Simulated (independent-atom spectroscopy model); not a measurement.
Model calculation of the refractive index n = 1 − δ + i β from Henke atomic scattering factors, independent atoms; the tables cover 30 eV to 30 keV.

The intended calculation: LaScGe, density 5.443 g/cm³, photon energy 524.9 eV.

Q: The run returned δ = 2.000e-04 and β = 9.870e-05. What was wrong with the input?

A: The density was typed ten times too small, and δ and β scale with it. The sound input gives δ = 2.000e-03 and β = 9.870e-04. The typed input was:

```yaml
formula: LaScGe
density: 0.5443   # g/cm3
photon_energy: 524.9   # eV
```
